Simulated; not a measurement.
Clean, relaxed (110) surface of AlRu, space group Pm-3m (No. 221) (top face towards +c; atoms held fixed, by place in the list: 1, 2, 3, 4):

```
CELL_PARAMETERS angstrom
2.97641 0.00000 0.00000
0.00000 4.20928 0.00000
0.00000 0.00000 23.31391
ATOMIC_POSITIONS crystal
Al 0.00000 0.50000 0.36459
Ru 0.50000 0.00000 0.36459
Al 0.00000 0.00000 0.45486
Ru 0.50000 0.50000 0.45486
Al 0.00000 0.50000 0.54423
Ru 0.50000 0.00000 0.54405
Al 0.00000 0.00000 0.63435
Ru 0.50000 0.50000 0.63356
```

Computed with DFT PBEsol, scalar-relativistic, plane waves, PAW. Plane waves to 420 eV, a k mesh through Γ of 10×7×1 on the computed 8-atom cell and Gaussian smearing (0.10 eV); no spin polarisation. The cell repeats along c with a dipole correction in the vacuum.

F (atom) is put at the top (Al) at (0.00, 0.00) site, one adsorbate per 12.5 Å², and relaxed. E_ads counts from the clean slab and the free adsorbate (spin-polarised where it has unpaired electrons); negative means bound. Heights count from the highest slab atom after relaxation. Bonded neighbours lie within 1.25 times the sum of covalent radii (1.35 for H) and, on that scale, within 12 % of the closest. With the adsorbate the cell is lengthened along c to keep the vacuum.

Q: How strongly does it bind, and where does its anchoring atom end?

A: -4.59 eV; at (0.00, 0.00), 1 bonded neighbour (Al).

Q: How high does its anchoring atom sit over the highest slab atom, and what is the shortest contact with the surface?

A: 1.68 Å; F–Al 1.68 Å.

Q: The clean face has a work function of 4.78 eV. How does the adsorbate change it?

A: By +2.65 eV.

Each end is the local minimum or symmetric point that its start leads to. The slab is only 6.3 Å thick, so the energies aren't converged with thickness.

Spin polarisation was left out, and a magnetic state may lie lower.

Cost: 4 runs of about 34 core-minutes in all, on AMD EPYC 7R43 (Zen 3) (shared hosts).